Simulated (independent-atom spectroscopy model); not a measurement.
## X-ray reflectivity of B₄C / Ni / MoSe₂ / In / MgO

Model calculation of the specular X-ray reflectivity by Parratt recursion with Névot-Croce roughness and Henke factors; no beam divergence or background; θ is the grazing angle of incidence, not 2θ. Photon energy 8047.8 eV; layers from the top.

```
layer  density (g/cm³)  thickness (nm)  roughness of its top (nm)
  B₄C             2.25              11                       0.51
   Ni             8.73            9.89                       0.81
MoSe₂              6.8            2.39                       0.77
   In             7.05            40.4                        0.8
  MgO             3.58       substrate                       0.83
```

| θ (°) | log₁₀ R |
| --- | --- |
| 0.07 | 0.00 |
| 0.09 | 0.00 |
| 0.11 | 0.00 |
| 0.13 | 0.00 |
| 0.15 | 0.00 |
| 0.17 | 0.00 |
| 0.19 | 0.00 |
| 0.21 | 0.00 |
| 0.23 | -0.01 |
| 0.25 | -0.01 |
| 0.27 | -0.01 |
| 0.29 | -0.02 |
| 0.31 | -0.03 |
| 0.33 | -0.05 |
| 0.35 | -0.09 |
| 0.37 | -0.19 |
| 0.39 | -0.32 |
| 0.41 | -0.45 |
| 0.43 | -0.58 |
| 0.45 | -0.79 |
| 0.47 | -0.88 |
| 0.49 | -1.21 |
| 0.51 | -1.43 |
| 0.53 | -1.57 |
| 0.55 | -2.15 |
| 0.57 | -2.28 |
| 0.59 | -2.31 |
| 0.61 | -3.03 |
| 0.63 | -2.98 |
| 0.65 | -2.60 |
| 0.67 | -2.72 |
| 0.69 | -3.04 |
| 0.71 | -2.59 |
| 0.73 | -2.32 |
| 0.75 | -2.42 |
| 0.77 | -2.54 |
| 0.79 | -2.34 |
| 0.81 | -2.32 |
| 0.83 | -2.59 |
| 0.85 | -2.74 |
| 0.87 | -2.67 |
| 0.89 | -2.89 |
| 0.91 | -3.51 |
| 0.93 | -3.53 |
| 0.95 | -3.49 |
| 0.97 | -4.20 |
| 0.99 | -4.64 |
| 1.01 | -4.00 |
| 1.03 | -4.11 |
| 1.05 | -4.51 |
| 1.07 | -5.14 |
| 1.09 | -4.05 |
| 1.11 | -3.60 |
| 1.13 | -3.58 |
| 1.15 | -3.73 |
| 1.17 | -3.54 |
| 1.19 | -3.38 |
| 1.21 | -3.51 |
| 1.23 | -3.78 |
| 1.25 | -3.76 |

The reflectivity stays below one half from 0.39° on. Away from its ends the grid shows 8 minima deeper than 0.02 in log₁₀ R, and log₁₀ R is -3.8 at 1.25°. Above the critical angle this step would barely resolve the fastest fringes.
